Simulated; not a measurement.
¹¹⁹Sn Mössbauer parameters in Ca2Sn3O8

Cell: a Materials Project structure (computed, not necessarily an observed phase), taken as it stands.

```cif
data_Ca2Sn3O8
_symmetry_space_group_name_H-M 'C2/m'
_symmetry_Int_Tables_number 12
_cell_length_a 11.3917
_cell_length_b 6.3612
_cell_length_c 5.3435
_cell_angle_alpha 90.000
_cell_angle_beta 110.691
_cell_angle_gamma 90.000
loop_
_atom_site_label
_atom_site_type_symbol
_atom_site_symmetry_multiplicity
_atom_site_Wyckoff_symbol
_atom_site_fract_x
_atom_site_fract_y
_atom_site_fract_z
Ca Ca 4 i 0.7199 0.0000 0.6554
Sn3 Sn 2 c 0.0000 0.0000 0.5000
Sn4 Sn 4 g 0.5000 0.2380 0.0000
O6 O 4 i 0.3913 0.0000 0.0562
O8 O 4 i 0.8988 0.0000 0.0858
O10 O 8 j 0.6087 0.7206 0.3977
```

One atom of each set is listed; the run and its k-mesh use a cell of 13 atoms with edges of 6.52, 6.52, 5.34 Å.

Method: Kohn–Sham DFT, r2SCAN, plane waves and PAW, scalar-relativistic, 500 eV cutoff, Γ-centred 5×5×5 k-points, Fermi–Dirac smearing 0.02 eV.

Isomer shifts (against SnO₂) follow from the electron density at the nucleus, δ = α(ρ − ρ₀), with α = 0.093 mm s⁻¹ a₀³ and ρ₀ = 183072.84 a₀⁻³ from a line fitted to 8 measured compounds at this level of theory (rms miss 0.14 mm/s). ΔE_Q = ½eQV_zz(1 + η²/3)^½ with Q = -0.132 b for the 23.9 keV state.

Q: Where do the absorption lines lie?

A: Sn3 (1 atom a cell): δ = 0.16, |ΔE_Q| = 0.76 mm/s, a doublet at -0.22 and 0.54 mm/s; Sn4 (2 atoms a cell): δ = 0.21, |ΔE_Q| = 0.56 mm/s, a doublet at -0.08 and 0.49 mm/s. Sites whose lines lie closer than the usual line width (about 0.8 mm/s) merge into common lines in a spectrum.

Without spin–orbit coupling (the program notes it for Sn) the gradients can shift by some per cent, and by up to a factor of two, as the program warns. With these PAW files V_zz is typically within 2 to 3 % of all-electron values, but misses above 10 % occur on Sn.

A run of the calculation behind this (13 atoms in its input) took 91 s of wall time on one thread of Arm Neoverse V1. The command was `dft run input.yaml --threads 1 --pin off --max-ram 2560MiB --backend cpu --events-out ev --progress --plain --runs-dir out`. The host was shared with other jobs. The program was a development build.
